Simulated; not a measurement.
NaBi (L1₀ or tetragonal B2, P4/mmm) at seven volumes, DFT-LDA with PAW potentials, shape and atoms relaxed at each. One row is withheld.

```
V (Å³/atom)  P (GPa)
-----------  -------
24.142          4.13
24.938          2.53
25.734          1.16
26.530          0.00
27.326         -0.98
28.122             ?
28.918         -2.51
```

**Question.** Fit the shown pressures and predict the withheld one.

**Answer.** P = (3/2)B₀(x^(7/2) − x^(5/2))[1 + (3/4)(B′ − 4)(x − 1)] with x = (V₀/V)^(2/3). Least squares on the six rows gives V₀ = 26.533 Å³/atom, B₀ = 35.4 GPa, B′ = 4.49. At V = 28.122, x = 0.9620 and P = -1.81 GPa. The run itself gave -1.81 GPa.

The workflow started from a Materials Project entry (that database holds measured and hypothetical structures alike); the Crystallography Open Database copy checked does not list it. Whether it is the stable phase at ambient conditions was not checked. Symmetry was held in the LDA relaxation; of distortions, only those at the zone centre were tested. Spin–orbit coupling is left out wherever it is not named.

Potentials: the later of the program's two PAW sets.
